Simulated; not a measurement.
A run. Input:

Input:
```yaml
crystal:
  lattice:
    - [4.3154059106, 0.0, 0.0]
    - [0.0, 5.8004332649, 0.0]
    - [0.0, 0.0, 30.0]
  periodic: [true, true, false]
  atoms:
    - { symbol: Te, position: [0.0, 0.0, 0.5] }
    - { symbol: Te, position: [0.5, 0.3372934226, 0.5343226333] }
    - { symbol: Te, position: [0.5, 0.6627065774, 0.4656773667] }
kpoints:
  mp_grid: { grid: [8, 6, 1] }
basis: { xc_grid: 2 }
hamiltonian:
  xc: pbe
  pseudopotentials: { kind: paw }
scf:
  occupations: { method: gaussian, width: 0.005 }
relax:
  f_tol: 0.005
  max_steps: 150
output:
  eigenvalues: true
  stress: true
  write_potential: true
  volumetric_format: []
```

Output (shortened):

```
WARN output.stress: scf.convergence.dr2_threshold = 2.5e-8 eV (the default of a walk held to its f_tol) is looser than the 3e-10 eV advised for a printed …
Pseudopotential: Te, paw, valence charge 16
Functional definition: PBE
Crystal: 3 atoms, lattice volume = 750.937 Å³
Basis set: ecut = 420 eV, 14669 PW (Γ), exchange–correlation on 60×80×432 points (8 copies of the dense FFT grid, shifted against one another)
Bands: 29, of which v1, the nominal top of the filled ones, is band 24 counted from 1 (23 counted from 0)
Symmetry: 4 space group operations
Space group: P2/m (ITA 10), of the structure as read, at distance tolerance 9.1e-5 Å
k-points: 20 of 48
SCF iter   1: F=—  HF=-20939.647911 eV  |F-HF|=—  |Δ(HF+E_count)|=         —  Δρ=6.28e-4  dr2=4.64e-3  ethr=1.77e-3  ⟨swp⟩=17.8  Hψ=4203  notcnv=0
preconditioner: auto → Resta (q_TF=auto, 1.725 Å⁻¹)
SCF iter   2: F=—  HF=-20939.647251 eV  |F-HF|=—  |Δ(HF+E_count)|=   6.60e-4  Δρ=2.98e-4  dr2=8.25e-4  ethr=9.67e-6  ⟨swp⟩=6.2  Hψ=1739  notcnv=0  defer=20
SCF iter   3: F=—  HF=-20939.648328 eV  |F-HF|=—  |Δ(HF+E_count)|=   1.08e-3  Δρ=1.28e-4  dr2=1.29e-4  ethr=1.72e-6  ⟨swp⟩=6.2  Hψ=1464  notcnv=0  defer=20
SCF iter   4: F=—  HF=-20939.648752 eV  |F-HF|=—  |Δ(HF+E_count)|=   4.24e-4  Δρ=3.77e-5  dr2=1.65e-5  ethr=2.69e-7  ⟨swp⟩=5.8  Hψ=1152  notcnv=0  defer=20
SCF iter   5: F=—  HF=-20939.648771 eV  |F-HF|=—  |Δ(HF+E_count)|=   1.85e-5  Δρ=1.76e-5  dr2=6.05e-6  ethr=3.44e-8  ⟨swp⟩=3.5  Hψ=1220  notcnv=0  defer=20
iter 6 did not close the SCF: its close was put off until two iterations running show no level that it waits for move by more than its bar …
SCF iter   6: F=-20939.648772 eV  HF=-20939.648772 eV  |F-HF|=2.07e-7  |Δ(HF+E_count)|=   1.40e-6  Δρ=4.16e-6  dr2=2.07e-7  ethr=1.30e-9  ⟨swp⟩=25.2  Hψ=5834  notcnv=0
iter 7 did not close the SCF: its close was put off until two iterations running show no level that it waits for move by more than its bar …
SCF iter   7: F=-20939.648773 eV  HF=-20939.648772 eV  |F-HF|=9.21e-8  |Δ(HF+E_count)|=   2.10e-7  Δρ=1.40e-6  dr2=1.33e-8  ethr=4.31e-10  ⟨swp⟩=12.4  Hψ=4532  notcnv=0
SCF iter   8: F=-20939.648773 eV  HF=-20939.648773 eV  |F-HF|=8.20e-9  |Δ(HF+E_count)|=   8.87e-8  Δρ=3.72e-7  dr2=9.57e-10  ethr=2.77e-11  ⟨swp⟩=12.4  Hψ=3853  notcnv=0
SCF 1 converged in 8 iterations: F = -20939.648773 eV  dr2 = 9.57e-10
relax step   1: F+E_penalty+E_count = -20939.64877256 eV  Δ(F+E_penalty+E_count) = +0.000e0 eV  max|allowed force component| = 2.749e-1 eV/Å  Δτ_max = 0.0000 Å  (8 SCF iters, dr2 threshold 6.25e-7 eV, accepted)
Crystal: 3 atoms, lattice volume = 750.937 Å³
iter 1 solved again at ethr=3.50e-5 eV; its pass at ethr=3.10e-3 eV (dr2=1.68e-2 eV) is discarded
SCF iter   1: F=—  HF=-20939.653940 eV  |F-HF|=—  |Δ(HF+E_count)|=         —  Δρ=1.36e-3  dr2=1.58e-2  ethr=3.50e-5  ⟨swp⟩=3.9  Hψ=2491  notcnv=0  defer=20
preconditioner: auto → Resta (q_TF=auto, 1.725 Å⁻¹)
SCF iter   2: F=—  HF=-20939.650278 eV  |F-HF|=—  |Δ(HF+E_count)|=   3.66e-3  Δρ=6.81e-4  dr2=2.92e-3  ethr=3.30e-5  ⟨swp⟩=4.5  Hψ=1284  notcnv=0  defer=20
SCF iter   3: F=—  HF=-20939.650082 eV  |F-HF|=—  |Δ(HF+E_count)|=   1.96e-4  Δρ=2.40e-4  dr2=8.59e-4  ethr=6.09e-6  ⟨swp⟩=4.0  Hψ=956  notcnv=0  defer=20
SCF iter   4: F=—  HF=-20939.649952 eV  |F-HF|=—  |Δ(HF+E_count)|=   1.30e-4  Δρ=7.50e-5  dr2=5.30e-5  ethr=1.79e-6  ⟨swp⟩=3.6  Hψ=1007  notcnv=0  defer=20
iter 5 did not close the SCF: its close was put off until two iterations running show no level that it waits for move by more than its bar …
SCF iter   5: F=-20939.649957 eV  HF=-20939.649955 eV  |F-HF|=1.25e-6  |Δ(HF+E_count)|=   3.19e-6  Δρ=2.16e-5  dr2=3.32e-6  ethr=9.84e-9  ⟨swp⟩=26.9  Hψ=6446  notcnv=0
SCF iter   6: F=-20939.649957 eV  HF=-20939.649957 eV  |F-HF|=8.19e-8  |Δ(HF+E_count)|=   1.80e-6  Δρ=4.65e-6  dr2=1.69e-7  ethr=6.91e-9  ⟨swp⟩=14.8  Hψ=4887  notcnv=0
SCF 2 converged in 6 iterations: F = -20939.649957 eV  dr2 = 1.69e-7
relax step   2: F+E_penalty+E_count = -20939.64995734 eV  Δ(F+E_penalty+E_count) = -1.185e-3 eV  max|allowed force component| = 2.786e-1 eV/Å  Δτ_max = 0.1006 Å  (6 SCF iters, dr2 threshold 4.72e-6 eV, accepted)
Crystal: 3 atoms, lattice volume = 750.937 Å³
SCF iter   1: F=—  HF=-20939.664470 eV  |F-HF|=—  |Δ(HF+E_count)|=         —  Δρ=7.17e-4  dr2=4.35e-3  ethr=8.60e-5  ⟨swp⟩=6.7  Hψ=1746  notcnv=0  defer=20
preconditioner: auto → Resta (q_TF=auto, 1.725 Å⁻¹)
SCF iter   2: F=—  HF=-20939.663390 eV  |F-HF|=—  |Δ(HF+E_count)|=   1.08e-3  Δρ=3.51e-4  dr2=7.82e-4  ethr=9.07e-6  ⟨swp⟩=5.0  Hψ=1574  notcnv=0  defer=20
SCF iter   3: F=—  HF=-20939.663342 eV  |F-HF|=—  |Δ(HF+E_count)|=   4.80e-5  Δρ=1.30e-4  dr2=2.04e-4  ethr=1.63e-6  ⟨swp⟩=3.2  Hψ=877  notcnv=0  defer=20
SCF iter   4: F=—  HF=-20939.663320 eV  |F-HF|=—  |Δ(HF+E_count)|=   2.26e-5  Δρ=4.11e-5  dr2=1.94e-5  ethr=4.25e-7  ⟨swp⟩=3.5  Hψ=1136  notcnv=0  defer=20
SCF iter   5: F=-20939.663320 eV  HF=-20939.663319 eV  |F-HF|=4.82e-7  |Δ(HF+E_count)|=   4.47e-7  Δρ=1.20e-5  dr2=9.54e-7  ethr=1.01e-8  ⟨swp⟩=26.7  Hψ=6073  notcnv=0
SCF 3 converged in 5 iterations: F = -20939.663320 eV  dr2 = 9.54e-7
  Residual-converged pass: ⟨swp⟩=1.0  Hψ=660  notcnv=0  max |occ|·‖R‖ = 7.1e-9 eV (tolerance 1.0e-8 eV)  dr2=9.54e-7  dr2_onsite=2.84e-8  max |Δocc| = 0.0e0
relax step   3: F+E_penalty+E_count = -20939.66331970 eV  Δ(F+E_penalty+E_count) = -1.336e-2 eV  max|allowed force component| = 1.582e-2 eV/Å  Δτ_max = 0.0514 Å  (5 SCF iters, dr2 threshold 4.85e-6 eV, accepted)
Crystal: 3 atoms, lattice volume = 750.937 Å³
SCF iter   1: F=—  HF=-20939.663386 eV  |F-HF|=—  |Δ(HF+E_count)|=         —  Δρ=5.73e-5  dr2=3.10e-5  ethr=6.40e-7  ⟨swp⟩=4.5  Hψ=1324  notcnv=0  defer=20
preconditioner: auto → Resta (q_TF=auto, 1.725 Å⁻¹)
SCF iter   2: F=—  HF=-20939.663332 eV  |F-HF|=—  |Δ(HF+E_count)|=   5.42e-5  Δρ=2.70e-5  dr2=4.82e-6  ethr=6.46e-8  ⟨swp⟩=3.9  Hψ=1366  notcnv=0  defer=20
SCF iter   3: F=—  HF=-20939.663341 eV  |F-HF|=—  |Δ(HF+E_count)|=   9.09e-6  Δρ=9.93e-6  dr2=1.10e-6  ethr=1.00e-8  ⟨swp⟩=2.0  Hψ=734  notcnv=0  defer=20
SCF iter   4: F=—  HF=-20939.663341 eV  |F-HF|=—  |Δ(HF+E_count)|=   2.15e-7  Δρ=3.23e-6  dr2=1.18e-7  ethr=2.29e-9  ⟨swp⟩=3.4  Hψ=992  notcnv=0  defer=20
SCF iter   5: F=-20939.663341 eV  HF=-20939.663341 eV  |F-HF|=6.86e-9  |Δ(HF+E_count)|=   9.75e-9  Δρ=1.02e-6  dr2=5.63e-9  ethr=5.21e-11  ⟨swp⟩=20.4  Hψ=4816  notcnv=0
SCF 4 converged in 5 iterations: F = -20939.663341 eV  dr2 = 5.63e-9
relax step   4: F+E_penalty+E_count = -20939.66334080 eV  Δ(F+E_penalty+E_count) = -2.110e-5 eV  max|allowed force component| = 8.325e-3 eV/Å  Δτ_max = 0.0043 Å  (5 SCF iters, accepted)
Crystal: 3 atoms, lattice volume = 750.937 Å³
SCF iter   1: F=—  HF=-20939.663392 eV  |F-HF|=—  |Δ(HF+E_count)|=         —  Δρ=2.23e-5  dr2=4.75e-6  ethr=1.08e-7  ⟨swp⟩=3.5  Hψ=1439  notcnv=0  defer=20
preconditioner: auto → Resta (q_TF=auto, 1.725 Å⁻¹)
SCF iter   2: F=—  HF=-20939.663358 eV  |F-HF|=—  |Δ(HF+E_count)|=   3.39e-5  Δρ=1.10e-5  dr2=8.55e-7  ethr=9.90e-9  ⟨swp⟩=4.0  Hψ=1360  notcnv=0  defer=20
SCF iter   3: F=—  HF=-20939.663358 eV  |F-HF|=—  |Δ(HF+E_count)|=   6.62e-8  Δρ=4.54e-6  dr2=1.92e-7  ethr=1.78e-9  ⟨swp⟩=2.0  Hψ=717  notcnv=0  defer=20
SCF iter   4: F=—  HF=-20939.663358 eV  |F-HF|=—  |Δ(HF+E_count)|=   3.04e-9  Δρ=1.39e-6  dr2=2.55e-8  ethr=4.00e-10  ⟨swp⟩=3.1  Hψ=935  notcnv=0  defer=20
SCF iter   5: F=-20939.663358 eV  HF=-20939.663358 eV  |F-HF|=2.70e-9  |Δ(HF+E_count)|=  6.22e-10  Δρ=3.98e-7  dr2=1.07e-9  ethr=5.21e-11  ⟨swp⟩=18.2  Hψ=4335  notcnv=0
SCF 5 converged in 5 iterations: F = -20939.663358 eV  dr2 = 1.07e-9
relax step   5: F+E_penalty+E_count = -20939.66335799 eV  Δ(F+E_penalty+E_count) = -1.719e-5 eV  max|allowed force component| = 2.134e-4 eV/Å  Δτ_max = 0.0018 Å  (5 SCF iters, accepted)
WARN: The output density's exchange-correlation potential varies sharply where the density is thin …
the relaxation is at rest under the 4 symmetry operations that the run kept from its start: a minimum is not shown …
SCF converged after 5 iterations
Stability not checked: this state was not tested for a lower state beside it, because too few of the mixer's solves of this state at the end of the SCF gave a …
Free energy (F): -20939.663358 eV
Harris-Foulkes:  -20939.663358 eV  (|F-HF|=2.70e-9)
Internal energy: -20939.663358 eV  (E = F + TS)
E sigma→0 (E₀):  -20939.663358 eV
Fermi energy:    -4.391416 eV
--- Per-component energies (eV) ---
  E_band       = -1428.256442
  E_kinetic    = 538.262086
  E_local      = -57614.400851  (includes V_loc(G=0)·N_el)
  E_nonlocal   = -931.163278
  E_hartree    = 29013.505074
  E_xc         = -370.672317
  E_vxc        = -309.157382  (∫ρ·V_xc dr)
  E_paw        = -13986.278168  (= ΣΔE_a)
  E_vpaw       = -1138.807010  (= ΣTr[D̂ρ^β])
  E_aug_tail   = -0.000578  (compensation charges beyond the density's cutoff)
  E_ewald      = 22411.084674
  E_smearing   =  0.000000  (= −TS)
  E_closure    = 0.000000  (closes the sum)
  Σ components = -20939.663358   (vs F -20939.663358, Δ=0.00e0)
  [band-id]    e_kinetic+e_local+e_nonlocal+2·e_hartree+e_vxc+e_vpaw+e_augmentation_tail = -1428.256865   (vs E_band -1428.256442, Δ=-4.23e-4)
--- Forces (eV/Å), atoms counted from 1 ---
  atom   1  Te     0.00000000     0.00000000     0.00000000
  atom   2  Te     0.00000000     0.00012387     0.00021339
  atom   3  Te     0.00000000    -0.00012387    -0.00021339
  max |Σ_I F_I| component: 0.00e0 eV/Å
--- 2D stress c σ (N/m, compression-positive) ---
       -0.553099       0.000000       0.000000
        0.000000      -0.380642       0.000000
        0.000000       0.000000       0.000000
  P = ½ c Tr σ = -0.4669 N/m
--- Band table (eV; the first three rows and the last of 20) ---
  k-point 0: bands = ["-41.8318", "-41.8294", "-41.8135", "-41.7214", "-41.7068", "-41.6789", "-41.6709", "-41.6620", "-41.5601", "-41.5532", "-41.5476", "-41.5464", "-41.5458", "-41.5418", "-41.4643", "-17.5790", "-14.8596", "-14.5014", "-8.0665", "-8.0198", …
  k-point 1: bands = ["-41.8319", "-41.8293", "-41.8135", "-41.7206", "-41.7068", "-41.6796", "-41.6715", "-41.6618", "-41.5600", "-41.5532", "-41.5486", "-41.5475", "-41.5447", "-41.5409", "-41.4642", "-17.4841", "-15.4532", "-13.9579", "-8.2930", "-7.8898", …
  k-point 2: bands = ["-41.8322", "-41.8291", "-41.8134", "-41.7190", "-41.7067", "-41.6810", "-41.6724", "-41.6614", "-41.5597", "-41.5532", "-41.5500", "-41.5486", "-41.5438", "-41.5394", "-41.4639", "-17.2034", "-16.1517", "-13.4428", "-8.6884", "-7.5379", …
  k-point 19: bands = ["-41.8418", "-41.8263", "-41.7937", "-41.7217", "-41.7067", "-41.6836", "-41.6708", "-41.6602", "-41.5609", "-41.5560", "-41.5556", "-41.5478", "-41.5453", "-41.5452", "-41.4564", "-16.4313", "-15.5258", "-14.8403", "-9.5405", …
--- Relaxed structure (5 steps of the walk, 5 accepted, 0 SCFs on fresh bases) ---
  F+E_penalty+E_count = -20939.66335799 eV   max|allowed force component| = 2.134e-4 eV/Å
  cell:  # Å, volume = 750.9367 Å³
    - [4.3154059106, 0.0, 0.0]
    - [0.0, 5.8004332649, 0.0]
    - [0.0, 0.0, 30.0]
  atoms:
    - { symbol: Te, position: [0.0, 0.0, 0.5] }
    - { symbol: Te, position: [0.5, 0.33193950136164263, 0.532935419421561] }
    - { symbol: Te, position: [0.5, 0.6680604986383574, 0.467064580578439] }
```

Cost: around 2.6 core-minutes (rough) on shared cores.

This run is a variant of the relaxed cell: strain +2 % along x, +2 % along y, atoms relaxed.

The layer was typed in or built on a layer type; whether it exists free-standing was not checked. The strained cell keeps its size and symmetry.

Potentials: the later of the program's two PAW sets.

The program is a plane-wave DFT code.
